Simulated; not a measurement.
MgSe:
```
CELL_PARAMETERS angstrom
      0.00000     2.75411     2.75411
      2.75411     0.00000     2.75411
      2.75411     2.75411     0.00000
ATOMIC_POSITIONS crystal
  Mg 0.50000 0.50000 0.50000
  Se 0.00000 0.00000 0.00000
```

Relaxed with PBE. Special points in fractions of this cell's reciprocal vectors: Γ (0.000, 0.000, 0.000); X (0.500, 0.000, 0.500); U (0.625, 0.250, 0.625); K (0.375, 0.375, 0.750); L (0.500, 0.500, 0.500); W (0.500, 0.250, 0.750).

**Question.** List the band energies nearest the valence-band maximum at these points for PBE (plane waves, PAW).

**Answer.** In eV from the valence-band maximum; about four levels below and three above (degenerate sets whole), none deeper than 8.9 eV; points with the same levels are listed once.

| k | below | above |
|---|---|---|
| Γ | 0.00 0.00 0.00 | 2.40 7.43 7.43 7.43 |
| X | -4.09 -1.71 -1.71 | 1.77 4.05 11.45 |
| U | -3.61 -3.21 -1.37 | 3.02 6.25 8.82 |
| L | -4.77 -0.55 -0.55 | 3.80 6.08 6.08 |
| W | -3.17 -3.17 -2.46 | 4.43 6.89 7.53 7.53 |

Space group Fm-3m (rock salt). The cell was relaxed with PBE under the symmetry of its start. The volume moved by -28 % from the start of the relaxation. Scalar-relativistic: spin–orbit coupling is off unless named, which matters more the heavier the elements.

Potentials: the later of the program's two PAW sets.
